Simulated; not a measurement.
Epitaxial strain in KP2Rh2: moduli and critical thickness

Method: DFT PBEsol, scalar-relativistic, plane waves, PAW. (420 eV cutoff, 10×10×4 k-mesh, Gaussian smearing of 0.10 eV, no spin polarisation)

Starting point, cell and atoms relaxed:

```
CELL_PARAMETERS angstrom
3.88052 0.00000 0.00000
0.00000 3.88052 0.00000
0.00000 0.00000 12.90553
ATOMIC_POSITIONS crystal
K 0.00000 0.00000 0.00000
K 0.50000 0.50000 0.50000
P 0.00000 0.00000 0.34856
P 0.50000 0.50000 0.15144
P 0.50000 0.50000 0.84856
P 0.00000 0.00000 0.65144
Rh 0.00000 0.50000 0.25000
Rh 0.50000 0.00000 0.25000
Rh 0.50000 0.00000 0.75000
Rh 0.00000 0.50000 0.75000
```

The a-b plane is strained alike in both directions, as on a substrate, while c and the atoms relax within the symmetry that the strain leaves. Stress is positive in compression; energies are free energies at the smearing used, per atom. In a metal the modulus and the response of c depend on the k mesh and the smearing, and in simple metals such as Al they can be off by tens of per cent.

```csv
strain (%),c (Å),σ in plane (GPa),ΔE (meV/atom)
-4.5,13.4342,12.57,63.75
-3.0,13.2487,7.84,26.97
-1.5,13.0700,3.63,6.41
+0.0,12.9055,-0.04,0.00
+1.5,12.7541,-3.12,6.16
+3.0,12.6055,-5.51,22.04
+4.5,12.4465,-7.48,46.05
```

Get the biaxial modulus twice, from the stresses and from the energies of the innermost pair.

From stress: M = −Δσ/Δε = (3.63 − (-3.12)) / 0.030 = 225 GPa. Two in-plane directions each store σε/2, so the energy density is Mε²: M = (mean ΔE)/(V ε²) = 6.29 meV / (19.434 Å³ × 0.015²) × 0.16022 GPa Å³/meV = 230 GPa. The two differ by 2 %: energies of a few meV carry noise.

How well does Mε², with M from the stresses, predict the outermost points?

55.3 meV predicted against 63.7 computed at -4.5 %; 55.3 meV predicted against 46.0 computed at +4.5 %. Compression costs more than stretching, the usual sign of bonds that stiffen as they shorten.

How does c respond, and up to what thickness can a film with 1 % or 2 % misfit stay coherent on a thick substrate?

c answers with ε_c = −0.82 ε. In an isotropic solid that ratio is 2ν/(1 − ν), so ν = r/(2 + r) = 0.29. A film of thickness h stores Mε²h per area, 22.5 mJ/m² per nm at 1 %. The Matthews–Blakeslee balance for pure edge misfit dislocations, h = b/(8πf(1 + ν)) × (ln(h/b) + 1), with b taken as the in-plane vector a = 3.88 Å, solved by iteration, gives 4.0 nm at f = 1 % and 1.3 nm at 2 %. This is an isotropic estimate in which the moduli cancel; the real Burgers vector, glide system, anisotropy and slow kinetics can shift it by a factor of a few, mostly upward.

Wall time of the runs with 10 atoms in the input, where recorded: PBEsol single point, 72 s on one thread of Arm Neoverse V2; PBEsol cell relaxation (6 runs), 83 s to 2.2 min each on one thread of Intel Xeon 6975P-C (Granite Rapids). Launch command: `dft run input.yaml --threads 1 --pin off --max-ram 2560MiB --backend cpu --events-out ev --progress --plain --runs-dir out`. The times give a sense of scale, and aren't a controlled comparison. The hosts were shared, and the program was a development build.
